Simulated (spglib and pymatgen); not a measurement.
Space group Pnnm (No. 58); a = 4.524 Å, b = 5.281 Å, c = 3.289 Å, α = β = γ = 90.00°

```
atom  site  symmetry       x       y       z
----  ----  --------  ------  ------  ------
In      2a     ..2/m  0.0000  0.0000  0.0000
H       2c     ..2/m  0.0000  0.5000  0.0000
O       4g       ..m  0.2203  0.3694  0.0000
```

Problem. Generate every atomic position in the conventional cell.

Solution. 8 atoms, in fractional coordinates:

| atom | x | y | z |
|---|---|---|---|
| In | 0.0000 | 0.0000 | 0.0000 |
| In | 0.5000 | 0.5000 | 0.5000 |
| H | 0.0000 | 0.5000 | 0.0000 |
| H | 0.5000 | 0.0000 | 0.5000 |
| O | 0.2203 | 0.3694 | 0.0000 |
| O | 0.2797 | 0.8694 | 0.5000 |
| O | 0.7203 | 0.1306 | 0.5000 |
| O | 0.7797 | 0.6306 | 0.0000 |

Coordinates from mp-632711 of the Materials Project (computed, not measured). (spglib and pymatgen; tolerance 0.01 Å.)
